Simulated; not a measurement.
Input file for the program:

Input:
```yaml
crystal:
  lattice:
    - [5.7693109295, 0.0, 0.0]
    - [0.0, 3.7104618099, 0.0]
    - [0.0, 0.0, 6.1361193181]
  atoms:
    - { symbol: Ge, position: [0.812864357, 0.75, 0.5870708459] }
    - { symbol: Ge, position: [0.187135643, 0.25, 0.4129291541] }
    - { symbol: Ge, position: [0.687135643, 0.25, 0.0870708459] }
    - { symbol: Ge, position: [0.312864357, 0.75, 0.9129291541] }
    - { symbol: Pt, position: [0.0032125601, 0.75, 0.1936445194] }
    - { symbol: Pt, position: [0.9967874399, 0.25, 0.8063554806] }
    - { symbol: Pt, position: [0.4967874399, 0.25, 0.6936445194] }
    - { symbol: Pt, position: [0.5032125601, 0.75, 0.3063554806] }
kpoints:
  mp_grid: { grid: [7, 11, 7] }
hamiltonian:
  xc: r2scan
  pseudopotentials: { paw: { folder: ./paw }, kind: paw }
scf:
  occupations: { method: gaussian, width: 0.05 }
relax:
  f_tol: 0.01
  max_steps: 60
  cell: { stress_tol: 0.015 }
output: { eigenvalues: true }
```

Output (shortened):

```
Pseudopotential: Ge, paw, valence charge 14
Pseudopotential: Pt, paw, valence charge 18
Functional definition: r2SCAN
Crystal: 8 atoms, lattice volume = 131.355 Å³
Basis set: ecut = 500 eV, 3367 PW (Γ), exchange–correlation on 180×120×180 points (64 copies of the dense FFT grid, shifted against one another)
Bands: 77, of which v1, the nominal top of the filled ones, is band 64 counted from 1 (63 counted from 0)
Symmetry: 8 space group operations
Space group: Pnma (ITA 62), of the structure as read, at distance tolerance 5.1e-5 Å
k-points: 96 of 539
SCF 1 converged in 9 iterations: F = -67368.422159 eV  dr2 = 4.94e-8
relax step   1: F+E_penalty+E_count = -67368.42215881 eV  Δ(F+E_penalty+E_count) = +0.000e0 eV  max|allowed force component| = 1.083e-2 eV/Å  Δτ_max = 0.0000 Å  P = -0.073 GPa  Ω = 131.355 Å³  (9 SCF iters, dr2 threshold 1.00e-7 eV, accepted)
Crystal: 8 atoms, lattice volume = 131.108 Å³
Basis set: ecut = 500 eV, 3355 PW (Γ), exchange–correlation on 180×120×180 points (64 copies of the dense FFT grid, shifted against one another)
SCF 2 converged in 7 iterations: F = -67368.422997 eV  dr2 = 1.86e-7
relax step   2: F+E_penalty+E_count = -67368.42299656 eV  Δ(F+E_penalty+E_count) = -8.378e-4 eV  max|allowed force component| = 3.614e-2 eV/Å  Δτ_max = 0.0077 Å  P = +0.127 GPa  Ω = 131.108 Å³  energy of the carried Pulay correction = +8.431e-5 eV  (7 SCF …
Crystal: 8 atoms, lattice volume = 131.279 Å³
SCF 3 converged in 6 iterations: F = -67368.423484 eV  dr2 = 5.43e-8
relax step   3: F+E_penalty+E_count = -67368.42348445 eV  Δ(F+E_penalty+E_count) = -4.879e-4 eV  max|allowed force component| = 4.917e-3 eV/Å  Δτ_max = 0.0038 Å  P = -0.046 GPa  Ω = 131.279 Å³  energy of the carried Pulay correction = +2.590e-5 eV  (6 SCF …
Crystal: 8 atoms, lattice volume = 131.235 Å³
SCF 4 converged in 5 iterations: F = -67368.423514 eV  dr2 = 3.40e-9
relax step   4: F+E_penalty+E_count = -67368.42351377 eV  Δ(F+E_penalty+E_count) = -2.932e-5 eV  max|allowed force component| = 2.385e-3 eV/Å  Δτ_max = 0.0005 Å  P = +0.008 GPa  Ω = 131.235 Å³  energy of the carried Pulay correction = +4.096e-5 eV  (5 SCF …
Crystal: 8 atoms, lattice volume = 131.238 Å³
SCF 5 converged in 5 iterations: F = -67368.423513 eV  dr2 = 8.90e-10
relax step   5: F+E_penalty+E_count = -67368.42351278 eV  Δ(F+E_penalty+E_count) = +9.839e-7 eV  max|allowed force component| = 2.380e-3 eV/Å  Δτ_max = 0.0005 Å  P = -0.011 GPa  Ω = 131.238 Å³  energy of the carried Pulay correction = +3.970e-5 eV  (5 SCF …
Crystal: 8 atoms, lattice volume = 131.235 Å³
SCF 6 converged in 5 iterations: F = -67368.423517 eV  dr2 = 5.59e-10
relax step   6: F+E_penalty+E_count = -67368.42351722 eV  Δ(F+E_penalty+E_count) = -4.434e-6 eV  max|allowed force component| = 5.495e-4 eV/Å  Δτ_max = 0.0003 Å  P = +0.001 GPa  Ω = 131.235 Å³  energy of the carried Pulay correction = +4.083e-5 eV  (5 SCF …
Crystal: 8 atoms, lattice volume = 131.235 Å³
SCF 7 converged in 6 iterations: F = -67368.423464 eV  dr2 = 4.51e-12
relax step   7: F+E_penalty+E_count = -67368.42346363 eV  Δ(F+E_penalty+E_count) = +5.358e-5 eV  max|allowed force component| = 5.348e-4 eV/Å  Δτ_max = 0.0000 Å  P = +0.001 GPa  Ω = 131.235 Å³  stress off target by 1.78e-3 GPa  SCF on the basis re-selected at …
SCF converged after 6 iterations
Stability not checked: this state was not tested for a lower state beside it, because too few of the mixer's solves of this state at the end of the SCF gave a …
Free energy (F): -67368.423464 eV
Harris-Foulkes:  -67368.423464 eV  (|F-HF|=0.00e0)
Internal energy: -67368.420407 eV  (E = F + TS)
E sigma→0 (E₀):  -67368.421935 eV
Entropy (-TS):   -0.003057 eV (-0.382 meV/atom)
Fermi energy:    17.485094 eV
--- Per-component energies (eV) ---
  E_band       = -1220.608532
  E_kinetic    = 2765.671558
  E_local      = -14148.890069  (includes V_loc(G=0)·N_el)
  E_nonlocal   = 1695.905142
  E_hartree    = 6196.932402
  E_xc         = -1148.490448
  E_vxc        = -1481.160048  (∫ρ·V_xc dr)
  E_paw        = -46148.030899  (= ΣΔE_a)
  E_vpaw       = -2541.359923  (= ΣTr[D̂ρ^β])
  E_aug_tail   = 0.002938  (compensation charges beyond the density's cutoff)
  E_vtau       = 95.356985  (kinetic-family band-sum trace: ∫τ·v_τ [+ j·A + Jᵃ·Aᵃ] dr)
  E_ewald      = -16576.251519
  E_core_change = -5.269511  (= ΣΔE_core)
  E_smearing   = -0.003057  (= −TS)
  E_closure    = 0.000000  (closes the sum)
  Σ components = -67368.423464   (vs F -67368.423464, Δ=0.00e0)
--- Forces (eV/Å), atoms counted from 1 ---
  atom   1  Ge     0.00015563     0.00000000    -0.00031014
  atom   2  Ge    -0.00015563     0.00000000     0.00031014
  atom   3  Ge    -0.00015563     0.00000000    -0.00031014
  atom   4  Ge     0.00015563     0.00000000     0.00031014
  atom   5  Pt     0.00053475     0.00000000    -0.00038292
  atom   6  Pt    -0.00053475     0.00000000     0.00038292
  atom   7  Pt    -0.00053475     0.00000000    -0.00038292
  atom   8  Pt     0.00053475     0.00000000     0.00038292
  max |Σ_I F_I| component: 6.94e-18 eV/Å
--- Stress (GPa, compression-positive) ---
        0.001781       0.000000       0.000000
        0.000000       0.001709       0.000000
        0.000000       0.000000      -0.000525
  P = ⅓ Tr σ = 0.0010 GPa (0.010 kbar)
--- Band table (eV; the first three rows and the last of 96) ---
  k-point 0: bands = ["-83.8894", "-83.8855", "-83.8847", "-83.8809", "-37.5460", "-37.5364", "-37.5222", "-37.4910", "-37.4647", "-37.4521", "-37.4454", "-37.4400", "-37.4155", "-37.4034", "-37.3901", "-37.3875", "-8.4817", "-8.4745", "-8.4735", "-8.4698", …
  k-point 1: bands = ["-83.8892", "-83.8861", "-83.8841", "-83.8810", "-37.5456", "-37.5372", "-37.5205", "-37.4930", "-37.4631", "-37.4516", "-37.4461", "-37.4408", "-37.4147", "-37.4039", "-37.3900", "-37.3876", "-8.4812", "-8.4742", "-8.4737", "-8.4699", …
  k-point 2: bands = ["-83.8889", "-83.8870", "-83.8833", "-83.8813", "-37.5444", "-37.5390", "-37.5162", "-37.4980", "-37.4595", "-37.4502", "-37.4483", "-37.4428", "-37.4127", "-37.4053", "-37.3898", "-37.3881", "-8.4798", "-8.4746", "-8.4732", "-8.4702", …
  k-point 95: bands = ["-83.8856", "-83.8855", "-83.8845", "-83.8844", "-37.5203", "-37.5194", "-37.5116", "-37.5106", "-37.4578", "-37.4577", "-37.4404", "-37.4398", "-37.4190", "-37.4188", "-37.4130", "-37.4129", "-8.4712", "-8.4710", "-8.4666", "-8.4663", …
--- Relaxed structure (6 steps of the walk, 6 accepted, 1 SCFs on fresh bases) ---
  F+E_penalty+E_count = -67368.42346363 eV   max|allowed force component| = 5.348e-4 eV/Å   (the final SCF, on the basis selected at the relaxed cell)
  cell:  # Å, volume = 131.2351 Å³
    - [5.774450831128789, 0.0, 0.0]
    - [0.0, 3.720009593107517, 0.0]
    - [0.0, 0.0, 6.109355317039542]
  atoms:
    - { symbol: Ge, position: [0.8134216366687592, 0.7499999999999999, 0.5875705419784003] }
    - { symbol: Ge, position: [0.18657836333124078, 0.25, 0.41242945802159975] }
    - { symbol: Ge, position: [0.6865783633312408, 0.25, 0.08757054197840027] }
    - { symbol: Ge, position: [0.31342163666875916, 0.7499999999999999, 0.9124294580215998] }
    - { symbol: Pt, position: [0.002849192812918217, 0.7499999999999999, 0.1932685943572965] }
    - { symbol: Pt, position: [0.9971508071870817, 0.25, 0.8067314056427036] }
    - { symbol: Pt, position: [0.4971508071870818, 0.25, 0.6932685943572965] }
    - { symbol: Pt, position: [0.5028491928129182, 0.7499999999999999, 0.30673140564270357] }
```

Cost: around 18 core-minutes (rough) on shared cores.

The cell was relaxed with r²SCAN under the symmetry of its start. The run is not spin-polarised. Scalar-relativistic: spin–orbit coupling is off unless named, which matters more the heavier the elements.

Potentials: the earlier of the program's two PAW sets. The files were generated under PBE; for other functionals the program regenerates the frozen cores, and for LDA and PBEsol the local potential too.

The program is a plane-wave DFT code.
